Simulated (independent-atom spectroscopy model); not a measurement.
## X-ray reflectivity of BN / Ru / Al₂O₃ / GaN

Model calculation of the specular X-ray reflectivity by Parratt recursion with Névot-Croce roughness and Henke factors; no beam divergence or background; θ is the grazing angle of incidence, not 2θ. Photon energy 17479.3 eV; layers from the top.

| layer | density (g/cm³) | thickness (nm) | roughness of its top (nm) |
| --- | --- | --- | --- |
| BN | 1.82 | 10.8 | 0.88 |
| Ru | 10.84 | 30.8 | 0.57 |
| Al₂O₃ | 3.83 | 9.23 | 0.28 |
| GaN | 6.15 | substrate | 0.77 |

(θ (°), log₁₀ R): (0.060, 0.00), (0.070, 0.00), (0.080, 0.00), (0.090, 0.00), (0.100, 0.00), (0.110, -0.01), (0.120, -0.01), (0.130, -0.01), (0.140, -0.02), (0.150, -0.02), (0.160, -0.03), (0.170, -0.03), (0.180, -0.04), (0.190, -0.05), (0.200, -0.10), (0.210, -0.69), (0.220, -0.53), (0.230, -0.78), (0.240, -1.71), (0.250, -1.20), (0.260, -1.13), (0.270, -1.43), (0.280, -2.29), (0.290, -2.25), (0.300, -1.65), (0.310, -1.54), (0.320, -1.77), (0.330, -2.64), (0.340, -2.64), (0.350, -1.87), (0.360, -1.73), (0.370, -1.96), (0.380, -2.75), (0.390, -3.03), (0.400, -2.25), (0.410, -2.11), (0.420, -2.28), (0.430, -2.75), (0.440, -3.82), (0.450, -3.26)

The reflectivity stays below one half from 0.21° on. Away from its ends the grid shows 6 minima deeper than 0.02 in log₁₀ R, and log₁₀ R is -3.3 at 0.45°. Above the critical angle this step would barely resolve the fastest fringes.
